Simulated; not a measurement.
# CsCl-type RaSe

The computed numbers are results of r²SCAN, scalar-relativistic (no spin polarisation) in a plane-wave PAW code at 600 eV, 6×6×6 k-mesh, Gaussian smearing of 0.05 eV; PAW files: the program's generated set soft_2.

Space group Pm-3m (No. 221). a = 4.084 Å, b = 4.084 Å, c = 4.084 Å, α = 90.00°, β = 90.00°, γ = 90.00°
```
atom  site  symmetry       x       y       z
  Ra    1a      m-3m  0.0000  0.0000  0.0000
  Se    1b      m-3m  0.5000  0.5000  0.5000
```

This is a trial structure: the heavier alkaline earths' oxides and chalcogenides take the rock-salt structure.

The cell above was scaled in volume, its shape and atoms being fixed by the lattice's symmetry. Energies are counted from the cell above.

```json
{"V (Å³/atom)": "32.693", "ΔE (meV/atom)": "7.29", "P from the stress (GPa)": "1.78"}
{"V (Å³/atom)": "33.374", "ΔE (meV/atom)": "1.76", "P from the stress (GPa)": "0.84"}
{"V (Å³/atom)": "34.055", "ΔE (meV/atom)": "0.00", "P from the stress (GPa)": "0.00"}
{"V (Å³/atom)": "34.736", "ΔE (meV/atom)": "1.64", "P from the stress (GPa)": "-0.76"}
{"V (Å³/atom)": "35.417", "ΔE (meV/atom)": "6.31", "P from the stress (GPa)": "-1.43"}
{"V (Å³/atom)": "36.439", "ΔE (meV/atom)": "18.37", "P from the stress (GPa)": "-2.32"}
```

**Question.** Do the energies and the pressures agree? Compare −ΔE/ΔV between neighbouring points (1 meV/Å³ = 0.1602 GPa) with the mean of their pressures.

**Answer.** 
```tsv
interval (Å³/atom)	−ΔE/ΔV (GPa)	mean P (GPa)
32.69 to 33.37	1.3	1.3
33.37 to 34.06	0.4	0.4
34.06 to 34.74	-0.4	-0.4
34.74 to 35.42	-1.1	-1.1
35.42 to 36.44	-1.9	-1.9
```
They differ by 0.01 GPa at most.

**Question.** What do the two routes give for V0, B0 and B0′?

**Answer.** A third-order Birch–Murnaghan fit of the energies: V0 = 34.05 Å³/atom, B0 = 40 GPa, B0′ = 4.4. A polynomial of P in ln V, with B = −dP/d ln V at P = 0: V0 = 34.05 Å³/atom, B0 = 40 GPa, B0′ = 4.4.

B0·V0 = 39.8 GPa × 34.05 Å³ = 8.46 eV/atom sets the scale: near the minimum ΔE ≈ ½ B0 V0 x², with x = V/V0 − 1, and a pressure of 0.4 GPa squeezes the volume by about 1 %. At the ends of the curve: x = −4.0 % predicts 6.8 meV/atom and the run gives 7.3; x = +7.0 % predicts 20.7 meV/atom and the run gives 18.4. Compression costs more and expansion less than the parabola says, since the crystal stiffens as it shrinks; B0′ measures that.

For elements this heavy, spin–orbit coupling would shift levels and gaps; it isn't included here.

Timing: 6 of the runs behind this (r2SCAN single point; inputs of 2 atoms) needed 3.5 to 14 s of wall time each (median 3.9 s), on 2 threads of Arm Neoverse V2. Launch command: `dft run input.yaml --threads 2 --pin off --max-ram 3072MiB --backend cpu --events-out ev --progress --plain --runs-dir out`. The hosts were shared, so the times are rough. The program was a development build.
